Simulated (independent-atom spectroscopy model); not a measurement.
# X-ray reflectivity of Ni / WO₃ / Ta / Ir / InP

Calculated: specular X-ray reflectivity by Parratt recursion with Névot-Croce roughness and Henke factors; no beam divergence or background; θ is the grazing angle of incidence, not 2θ. Photon energy 10000 eV; layers from the top.

```
layer  density (g/cm³)  thickness (nm)  roughness of its top (nm)
   Ni             8.36            44.1                       0.51
  WO₃             6.23            8.67                       0.64
   Ta            16.38            5.59                       0.19
   Ir            21.64            52.2                       0.21
  InP             4.81       substrate                       0.27
```

| θ (°) | log₁₀ R |
| --- | --- |
| 0.06 | -0.02 |
| 0.07 | -0.02 |
| 0.08 | -0.02 |
| 0.09 | -0.03 |
| 0.1 | -0.03 |
| 0.11 | -0.03 |
| 0.12 | -0.04 |
| 0.13 | -0.04 |
| 0.14 | -0.04 |
| 0.15 | -0.05 |
| 0.16 | -0.05 |
| 0.17 | -0.06 |
| 0.18 | -0.06 |
| 0.19 | -0.07 |
| 0.2 | -0.07 |
| 0.21 | -0.08 |
| 0.22 | -0.09 |
| 0.23 | -0.09 |
| 0.24 | -0.10 |
| 0.25 | -0.11 |
| 0.26 | -0.12 |
| 0.27 | -0.14 |
| 0.28 | -0.15 |
| 0.29 | -0.18 |
| 0.3 | -0.21 |
| 0.31 | -0.26 |
| 0.32 | -0.33 |
| 0.33 | -0.46 |
| 0.34 | -0.57 |
| 0.35 | -0.67 |
| 0.36 | -0.92 |
| 0.37 | -0.92 |
| 0.38 | -0.85 |
| 0.39 | -1.11 |
| 0.4 | -1.52 |
| 0.41 | -1.12 |
| 0.42 | -1.06 |
| 0.43 | -1.49 |
| 0.44 | -1.75 |
| 0.45 | -1.30 |
| 0.46 | -1.44 |
| 0.47 | -1.88 |
| 0.48 | -1.66 |
| 0.49 | -1.59 |
| 0.5 | -1.81 |
| 0.51 | -1.93 |
| 0.52 | -1.87 |
| 0.53 | -1.81 |
| 0.54 | -2.06 |
| 0.55 | -2.19 |
| 0.56 | -2.06 |
| 0.57 | -1.79 |
| 0.58 | -1.95 |
| 0.59 | -2.21 |
| 0.6 | -3.26 |
| 0.61 | -2.19 |
| 0.62 | -1.89 |
| 0.63 | -1.87 |
| 0.64 | -1.94 |
| 0.65 | -2.71 |

The reflectivity stays below one half from 0.32° on. Away from its ends the grid shows 7 minima deeper than 0.02 in log₁₀ R, and log₁₀ R is -2.7 at 0.65°. Above the critical angle this step would barely resolve the fastest fringes.
